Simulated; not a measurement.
### Question
ZnS (rock salt, Fm-3m) is relaxed with DFT-LDA with PAW potentials. What lattice parameters of the conventional cell result?

### Answer
a = 4.966 Å.

### Question
Is it a metal or does it have a gap at this level?

### Answer
No gap at this level.

This is a known high-pressure phase of the composition, computed here at zero pressure and temperature. The LDA relaxation kept the symmetry of its start; its stability against distortions is not shown here.

Potentials: the earlier of the program's two PAW sets. The files were generated under PBE; for other functionals the program regenerates the frozen cores, and for LDA and PBEsol the local potential too.
